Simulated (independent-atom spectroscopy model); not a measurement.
## X-ray reflectivity of C / Ag / GaN

Model calculation of the specular X-ray reflectivity by Parratt recursion with Névot-Croce roughness and Henke factors; no beam divergence or background; θ is the grazing angle of incidence, not 2θ. Photon energy 17479.3 eV; layers from the top.

```
layer  density (g/cm³)  thickness (nm)  roughness of its top (nm)
    C             2.13            3.01                       0.76
   Ag            10.09            16.4                        0.4
  GaN             6.15       substrate                       0.11
```

(θ (°), log₁₀ R): (0.070, 0.00), (0.090, -0.01), (0.110, -0.01), (0.130, -0.01), (0.150, -0.02), (0.170, -0.04), (0.190, -0.12), (0.210, -0.52), (0.230, -1.81), (0.250, -1.33), (0.270, -1.40), (0.290, -1.89), (0.310, -2.92), (0.330, -2.53), (0.350, -2.21), (0.370, -2.24), (0.390, -2.54), (0.410, -3.23), (0.430, -3.49), (0.450, -2.88), (0.470, -2.70), (0.490, -2.78), (0.510, -3.14), (0.530, -3.81), (0.550, -3.56), (0.570, -3.16), (0.590, -3.07), (0.610, -3.23), (0.630, -3.68), (0.650, -4.30), (0.670, -3.81), (0.690, -3.50), (0.710, -3.48), (0.730, -3.69), (0.750, -4.24), (0.770, -4.93), (0.790, -4.20), (0.810, -3.90), (0.830, -3.88), (0.850, -4.11)

The reflectivity stays below one half from 0.21° on. Away from its ends the grid shows 6 minima deeper than 0.02 in log₁₀ R, and log₁₀ R is -4.1 at 0.85°.
